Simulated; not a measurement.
GaCuSe2 (chalcopyrite, space group No. 122) under volume change, PBEsol (plane waves, PAW), shape and atoms relaxed at each volume. The gap is read on a 7 × 7 × 7 k-mesh. Beyond the volume where it closes, the small values don't show a true gap, since bands can cross between mesh points.

| V (Å³/atom) | E − E(relaxed) (meV/atom) | P (GPa) | gap on the k-mesh (eV) |
|---|---|---|---|
| 19.539 | 46.2 | 8.40 | 0.54 |
| 20.183 | 19.3 | 5.10 | 0.39 |
| 20.827 | ___ | ___ | ___ |
| 21.472 | 0.0 | 0.00 | 0.12 |
| 22.116 | ___ | ___ | 0.00 |
| 22.760 | 15.2 | -3.57 | 0.09 |
| 23.404 | 32.4 | -4.95 | 0.09 |

### Question
What belongs in the gaps?

### Answer

- 20.827, E − E(relaxed) (meV/atom): 4.5
- 20.827, P (GPa): 2.33
- 20.827, gap on the k-mesh (eV): 0.25
- 22.116, E − E(relaxed) (meV/atom): 4.0
- 22.116, P (GPa): -1.96

### Question
What does a third-order Birch–Murnaghan fit give for V₀, B₀ and B′?

### Answer
V₀ = 21.47 Å³/atom, B₀ = 70.8 GPa, B′ = 4.9.

Space group I-42d (chalcopyrite). The cell was relaxed with PBEsol under the symmetry of its start. The run is not spin-polarised. Scalar-relativistic: spin–orbit coupling is off unless named, which matters more the heavier the elements.

Potentials: the later of the program's two PAW sets.
